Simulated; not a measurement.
MgS (zinc blende, F-43m) at seven volumes, r²SCAN in a plane-wave PAW code, scaled uniformly. One row is withheld.

```tsv
V (Å³/atom)	P (GPa)	gap on the k-mesh (eV)
20.645	6.83	4.35
21.326	?	?
22.007	1.95	4.31
22.687	0.01	4.14
23.368	-1.66	3.99
24.049	-3.10	3.84
24.729	-4.34	3.70
```

Problem. Fit the shown pressures and predict the withheld one.

Solution. P = (3/2)B₀(x^(7/2) − x^(5/2))[1 + (3/4)(B′ − 4)(x − 1)] with x = (V₀/V)^(2/3). Least squares on the six rows gives V₀ = 22.691 Å³/atom, B₀ = 59.9 GPa, B′ = 3.98. At V = 21.326, x = 1.0422 and P = 4.20 GPa. The run itself gave 4.20 GPa.

Problem. Do the same for the gap.

Solution. A parabola in y = ln(V/V₀) gives E_g = 4.15 + (-4.0)y + (-18)y² eV; at y = -0.0620 that is 4.33 eV. The run gave 4.37 eV, so one smooth curve does not hold; the edges may move to other bands or points. The 9×9×9 mesh holds Γ but not X, so where the conduction edge lies at X the true gap is smaller than the one listed, and the volume at which the edge changes is shifted too.

The cell is a constructed one: a structure type filled with these elements; the Crystallography Open Database copy checked does not list it. COD files the formula under space group No. 225, so this cell is another polymorph or a model. Whether it is the stable phase at ambient conditions was not checked. The r²SCAN relaxation kept the symmetry of its start; its stability against distortions is not shown here.

Potentials: the later of the program's two PAW sets.
